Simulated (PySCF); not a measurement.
**C2H7O+ (SMILES CC[OH2+]): values from several kinds of calculation**

**Molecular properties.** Highest occupied level: -15.65 eV (B3LYP/def2-TZVPD, PySCF) [1]. Highest occupied level: -14.34 eV (PBE/def2-TZVPD, PySCF) [1]. Highest occupied level: -14.67 eV (r2SCAN/def2-TZVPD, PySCF) [1]. Orbital gap: 9.28 eV (B3LYP/def2-TZVPD, PySCF) [1]. Orbital gap: 7.34 eV (PBE/def2-TZVPD, PySCF) [1]. Orbital gap: 8.34 eV (r2SCAN/def2-TZVPD, PySCF) [1].

[1] gas phase, geometry B3LYP-D3(BJ)/def2-TZVP.

Read each number with its level of theory.
